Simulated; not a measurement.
Computed energy over volume and axial ratio: LaN (rock salt)

LaN (rock salt), conventional cell a = b = c = 5.251 Å, α = β = γ = 90.00°. The calculation uses the primitive cell of 2 atoms, to which meshes and values per cell refer.

The relaxed cell is deformed in two ways at once: its volume V is scaled, and at that volume it is stretched along z (the c axis of the conventional cell) so that c/a changes. Fractional atomic positions are held.

Calculation: PBEsol (plane waves to 420 eV, PAW, scalar-relativistic). k mesh 15×15×15 (Γ-centred), Fermi-Dirac smearing 0.05 eV. Energies are smeared free energies. Stress and pressure are positive under compression. With partly filled bands, the response to shear is sensitive to the k mesh, so small differences along c/a are uncertain. At this level the bands of LaN touch or barely overlap. LaN is run without spin polarisation. LaN was relaxed with its symmetry unable to fall. The relaxation of LaN began in P3_121 and ended in Fm-3m, the group of rock salt. The zero of ΔE is the relaxed starting cell.

ΔE (meV/atom), with V/V₀ across and (c/a)/(c/a)₀ down:

| (c/a)/(c/a)₀ \ V/V₀ | 0.920 | 0.947 | 0.973 | 1.000 | 1.027 | 1.053 | 1.080 |
|---|---|---|---|---|---|---|---|
| 0.880 | 168 | 130 | 105 | 92 | 89 | 94 | 108 |
| 0.920 | 100 | 66 | 46 | 38 | 39 | 50 | 68 |
| 0.960 | 64 | 32 | 15 | 9 | 13 | 26 | 48 |
| 1.000 | 53 | 23 | 5 | 0 | 5 | 19 | 41 |
| 1.040 | 63 | 32 | 14 | 8 | 12 | 25 | 47 |
| 1.080 | 94 | 60 | 40 | 31 | 32 | 43 | 62 |
| 1.120 | 143 | 104 | 79 | 66 | 63 | 70 | 84 |

σzz − σxx (GPa), with V/V₀ across and (c/a)/(c/a)₀ down:

```tsv
(c/a)/(c/a)₀ \ V/V₀	0.920	0.947	0.973	1.000	1.027	1.053	1.080
0.880	27.5	24.9	22.4	20.0	17.8	15.7	13.7
0.920	17.0	15.5	14.0	12.5	11.0	9.6	8.3
0.960	7.7	7.0	6.4	5.8	5.1	4.5	3.8
1.000	0.0	0.0	0.0	0.0	0.0	0.0	0.0
1.040	-7.8	-7.0	-6.2	-5.4	-4.7	-4.0	-3.3
1.080	-15.7	-13.8	-12.1	-10.5	-9.0	-7.6	-6.3
1.120	-23.1	-20.3	-17.7	-15.3	-13.1	-11.0	-9.1
```

Key numbers:

```
Item                                                                   Value
-------------------------  -------------------------------------------------
Lowest place on the grid     V/V₀ = 1.000, (c/a)/(c/a)₀ = 1.000 (0 meV/atom)
Highest place on the grid  V/V₀ = 0.920, (c/a)/(c/a)₀ = 0.880 (168 meV/atom)
```

(Under strain, the slope of the energy per volume gives the stress and its curvature an elastic modulus.)
